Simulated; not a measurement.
In plane-wave PAW PBEsol, CoIrN2 in the trigonal phase (R-3m; Co on 3b, Ir on 3a, N on 6c) relaxes to a = 2.697 Å, c = 18.178 Å. Co has 6 nearest neighbours from 1.91 Å (octahedral); Ir has 2 nearest neighbours from 1.93 Å (linear). Against the elements it lies at 236 meV/atom, with no fitted shifts.

Electronic character: metallic (no gap). The magnetic state found is ferromagnetic. The net moment is 0.09 μB per atom.

The start of the workflow was typed in or built on a structure type; neither database checked (COD, Materials Project) lists it. Its standing as an ambient phase is unchecked. The PBEsol relaxation kept the symmetry of its start; whether a distortion lowers the energy is not shown. The final state is ferromagnetic, the only order run, not a proven ground state. Its formation energy is positive at this level, so the cell may be metastable or incomplete. No Hubbard U is applied. The references are the lowest solids computed at this level, not always the standard phases (solids in place of the gases). Scalar-relativistic: spin–orbit coupling is off unless named, which matters more the heavier the elements.

Potentials: the later of the program's two PAW sets.
